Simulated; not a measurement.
This ScH3 structure is the end of a relaxation. The cell was found from a structure generator's guess, not taken from experiment.

Method: DFT PBE, scalar-relativistic, plane waves, PAW. Cutoff 420 eV, Γ-centred mesh, Gaussian smearing, no spin polarisation.

```xyz
8
Lattice="2.9634 -3.0465 0.0000 2.9634 3.0465 0.0000 0.0000 0.0000 3.3251" Properties=species:S:1:pos:R:3 pbc="T T T"
Sc    2.9634   -1.5221    0.8313
Sc    2.9634    1.5221    2.4938
H     4.0039   -0.8022    2.4938
H     4.0039    0.8022    0.8313
H     2.9634   -2.5900    2.4938
H     2.9634    2.5900    0.8313
H     1.9228   -0.8022    2.4938
H     1.9228    0.8022    0.8313
```

The zero of energy is the elements' standard structures at the same level (H₂ as a molecule); no fitted shifts are applied.

(1) Find its symmetry and describe it.

(2) What is its formation energy per atom?

(3) Is it a metal?

## Answers

(1) Cmcm (No. 63). Conventional cell: a = 5.927 Å, b = 6.093 Å, c = 3.325 Å. Sc is surrounded by 9 H at 1.98–2.09 Å and 2 H at 2.55 Å; H on a site of symmetry m has 3 Sc at 2.05–2.09 Å, 2 H at 2.07–2.08 Å, 5 H at 2.30–2.37 Å, 1 Sc at 2.55 Å and 2 H at 2.57 Å; around H on a site of symmetry m2m lie 2 H at 1.90 Å, 3 Sc at 1.98 Å, 2 H at 2.07 Å, 2 H at 2.30 Å and 4 H at 2.57 Å.

(2) −0.45 eV/atom.

(3) Yes, bands cross the Fermi level on the 8×8×10 mesh, though with few states there, as in a semimetal.

The last run used an 8×8×10 mesh (in the run's order of axes) for its 8-atom cell and Gaussian smearing of 0.10 eV. The zero gap may come from the functional, which often closes small gaps. With hydrogen, zero-point motion can shift formation energies by some tens of meV/atom. A later test with randomly moved atoms came back to the same energy, though modes that don't fit the test's cell weren't probed. Another cell of the same search, in P6_3/mmc, lies 64 meV/atom lower, so this cell isn't the stable form at this level.

Wall-clock times with 8 atoms in the input, where recorded: PBE single point, 3.2 s; PBE cell relaxation (3 runs), 7.5 to 25 s each. They ran on one thread of AMD EPYC 9R45 (Zen 5). Launch command: `dft run input.yaml --threads 1 --pin off --max-ram 2560MiB --backend cpu --events-out ev --progress --plain --runs-dir out`. The times give a sense of scale, and aren't a controlled comparison. The hosts were shared, so the times are rough. The program was a development build.
